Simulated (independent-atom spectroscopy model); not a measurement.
**Angle-resolved photoemission from 0.43 nm WO₃ on SiO₂**

Simulated: angle-resolved photoelectron peak ratio of a uniform film on a substrate, with effective attenuation lengths from TPP-2M inelastic mean free paths (nominal band gaps) corrected for elastic scattering by the single-scattering albedo, Dirac-Hartree-Slater cross sections, magic-angle geometry in the dipole approximation. Angles are from the surface normal. Film WO₃ (7.08 g/cm³) on SiO₂ (2.2 g/cm³), photon energy 1486.7 eV, peaks W 4d5/2 (film) and Si 2s (substrate).

Attenuation lengths: 1.77 nm for the film peak in the film, 1.88 nm for the substrate peak in the film and 3.46 nm in the substrate.

The ratio is R = R∞·[1 − exp(−d/(L_f cos θ))]/exp(−d/(L_s cos θ)), with L_f and L_s the first two lengths and R∞ = 4.305 the ratio of the bulk signals, which holds the third.

| emission angle (°) | film/substrate ratio |
| --- | --- |
| 0 | 1.17 |
| 10 | 1.19 |
| 20 | 1.25 |
| 30 | 1.37 |
| 40 | 1.58 |
| 45 | 1.73 |
| 50 | 1.93 |
| 55 | 2.21 |
